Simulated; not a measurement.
With the unnamed program at the r²SCAN level (PAW), CaCd$_{2}$As$_{2}$ in the trigonal phase (P-3m1; Ca on 1a, Cd on 2d, As on 2d) relaxes to a = 4.408 Å, c = 7.195 Å.

The Kohn–Sham gap is 0.77 eV (direct). The valence maximum lies at Γ and the conduction minimum at Γ. Electrons at the band edge weigh 0.066, 0.066, 0.14 mₑ (principal values).

An equation-of-state fit gives a bulk modulus of 55.2 GPa. Bader charges are Ca +1.46, Cd +0.50, As -1.24 e.

The workflow started from a Materials Project entry (that database holds measured and hypothetical structures alike); the Crystallography Open Database files this formula in space group No. 164, but the cells were not matched. Its standing as an ambient phase is unchecked. The r²SCAN relaxation kept the symmetry of its start; whether a distortion lowers the energy is not shown. Scalar-relativistic: spin–orbit coupling is off unless named, which matters more the heavier the elements.

Potentials: the later of the program's two PAW sets.
